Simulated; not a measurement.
Consider the following.

SnTe (rock salt)

```
CELL_PARAMETERS angstrom
      0.00000     3.20443     3.20443
      3.20443     0.00000     3.20443
      3.20443     3.20443     0.00000
ATOMIC_POSITIONS crystal
  Te 0.00000 0.00000 0.00000
  Sn 0.50000 0.50000 0.50000
```

Scan: atom 1 (Te, nearest neighbour Sn at 3.204 Å; its periodic images, 4.5 Å or more away, move with it) is displaced along Cartesian x, direction (1.000, 0.000, 0.000) in Cartesian axes, by s. The other atoms stay.

Calculation: PBE (plane waves to 420 eV, PAW, scalar-relativistic). k mesh 7×7×7 (Γ-centred), Fermi-Dirac smearing 0.05 eV. Energies are smeared free energies. SnTe was relaxed with its symmetry unable to fall. Spin-orbit coupling is left out, though Te is heavy. The zero of ΔE is the undisplaced structure.

The scan covers s from -0.640 to 0.640 Å in 11 points.

Question: Is the energy the same for equal positive and negative displacements?

Answer: Even: the same for both signs. With its periodic images moving along, the atom's site symmetry in this cell is m-3m.

Question: What force acts on the atom along the line at s = -0.640 Å?

Answer: 2.98 eV/Å.

Question: What is the energy change at s = 0.640 Å?

Answer: 496.4 meV/cell.

(For displaced atoms, the force is minus the slope of the energy, and its curvature is a force constant, which sets phonon frequencies.)
